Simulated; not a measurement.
A starting guess for Rh:

```xyz
1
Lattice="0.0000 1.9000 1.9000 1.9000 0.0000 1.9000 1.9000 1.9000 0.0000" Properties=species:S:1:pos:R:3 pbc="T T T"
Rh     0.0000     0.0000     0.0000
```

Problem. What pressure does plane-wave PAW r²SCAN+D4 find here?

Solution. -2.7 GPa.

Problem. Cell and atoms are relaxed under the start's symmetry. What changes?

Solution. The volume shrinks by 0.9 % and the energy changes by -1 meV/atom; space group Fm-3m. Structure at the end of this first relaxation, on a 15×15×15 k-mesh:
```xyz
1
Lattice="0.0000 1.8942 1.8942 1.8942 0.0000 1.8942 1.8942 1.8942 0.0000" Properties=species:S:1:pos:R:3 pbc="T T T"
Rh     0.0000     0.0000     0.0000
```

The r²SCAN+D4 relaxation kept the symmetry of its start. No spin polarisation was allowed. The pairwise dispersion correction was not fitted to metals.

Potentials: the earlier of the program's two PAW sets. The files were generated under PBE; for other functionals the program regenerates the frozen cores, and for LDA and PBEsol the local potential too.
